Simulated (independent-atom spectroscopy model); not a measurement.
Simulated: specular X-ray reflectivity by Parratt recursion with Névot-Croce roughness and Henke factors; no beam divergence or background; θ is the grazing angle of incidence, not 2θ. Photon energy 17479.3 eV (λ = 0.7093 Å).

Question: A film of HfN lies on GaN (density 6.15 g/cm³, roughness 0.45 nm). What thickness, density and surface roughness give this curve?

| θ (°) | log₁₀ R |
| --- | --- |
| 0.09 | -0.03 |
| 0.13 | -0.06 |
| 0.17 | -0.11 |
| 0.21 | -0.31 |
| 0.25 | -1.00 |
| 0.29 | -1.78 |
| 0.33 | -1.58 |
| 0.37 | -1.93 |
| 0.41 | -2.72 |
| 0.45 | -2.57 |
| 0.49 | -2.45 |
| 0.53 | -2.76 |
| 0.57 | -3.44 |
| 0.61 | -3.33 |
| 0.65 | -3.13 |
| 0.69 | -3.33 |
| 0.73 | -3.90 |
| 0.77 | -4.07 |
| 0.81 | -3.76 |
| 0.85 | -3.83 |
| 0.89 | -4.26 |
| 0.93 | -4.73 |
| 0.97 | -4.41 |
| 1.01 | -4.34 |
| 1.05 | -4.62 |
| 1.09 | -5.18 |
| 1.13 | -5.09 |
| 1.17 | -4.89 |
| 1.21 | -5.02 |
| 1.25 | -5.48 |
| 1.29 | -5.77 |
| 1.33 | -5.50 |
| 1.37 | -5.50 |
| 1.41 | -5.82 |
| 1.45 | -6.30 |
| 1.49 | -6.18 |
| 1.53 | -6.05 |
| 1.57 | -6.23 |
| 1.61 | -6.67 |
| 1.65 | -6.87 |

Answer: The curve was made with thickness 11.3 nm, density 12.18 g/cm³ and roughness 0.41 nm. In a fit the fringe spacing fixes the thickness, the fringe contrast, and the critical angle where the film's is the higher one, the density, and the decay at high angle the roughness. Three successive clear minima on this grid, from 1.09° to 1.45°, give λ/(2Δsin θ) ≈ 11 nm without a refraction correction.
